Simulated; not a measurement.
Starting cell, TiAl$_{3}$ (D022 type, space group I4/mmm):

```
TiAl3
1.0
   -1.92294     1.92294     4.30997
    1.92294    -1.92294     4.30997
    1.92294     1.92294    -4.30997
Al Ti
3 1
Cartesian
  0.00000   0.00000   4.30997
  0.00000   1.92294   2.15498
  1.92294   0.00000   2.15498
  0.00000   0.00000   0.00000
```

In each cell atom 2 (Al, nearest neighbour Al at 2.719 Å; its periodic images, 3.85 Å or more away, move with it) moves by s·(0.707, -0.707, 0.000) (towards the nearest neighbour), the rest being held.

These are PBE (plane waves to 420 eV, PAW, scalar-relativistic) values and carry that method's errors. k mesh 14×14×14 (Γ-centred), Fermi-Dirac smearing 0.05 eV. Energies are smeared free energies. With partly filled bands, energies and forces of such displacements shift with the k mesh and the smearing. TiAl3 is run without spin polarisation. TiAl3 was relaxed with its symmetry unable to fall. ΔE is measured from the undisplaced structure.

**Question.** Estimate the ΔE (eV/cell) for s (Å) = -0.540, -0.432, -0.324, 0.324, 0.540.

**Answer.** 
```
s (Å)   ΔE (eV/cell)
------  ------------
-0.540         1.240
-0.432         0.736
-0.324         0.389
0.324          0.389
0.540          1.240
```

(A displaced cell: forces are minus the slopes of the energy, force constants its curvatures, and phonons follow from these.)
